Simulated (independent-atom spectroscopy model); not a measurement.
Angle-resolved photoemission from 3 nm MgF₂ on SiC

Model calculation of the angle-resolved photoelectron peak ratio of a uniform film on a substrate, with effective attenuation lengths from TPP-2M inelastic mean free paths (nominal band gaps) corrected for elastic scattering by the single-scattering albedo, Dirac-Hartree-Slater cross sections, magic-angle geometry in the dipole approximation. Angles are from the surface normal. Film MgF₂ (3.06 g/cm³) on SiC (3.21 g/cm³), photon energy 1486.7 eV, peaks Mg 1s (film) and C 1s (substrate).

Attenuation lengths: 0.679 nm for the film peak in the film, 3.03 nm for the substrate peak in the film and 2.32 nm in the substrate.

The ratio is R = R∞·[1 − exp(−d/(L_f cos θ))]/exp(−d/(L_s cos θ)), with L_f and L_s the first two lengths and R∞ = 2.077 the ratio of the bulk signals, which holds the third.

```tsv
emission angle (°)	film/substrate ratio
0	5.52
10	5.61
20	5.90
30	6.48
40	7.54
45	8.41
50	9.69
55	11.7
```
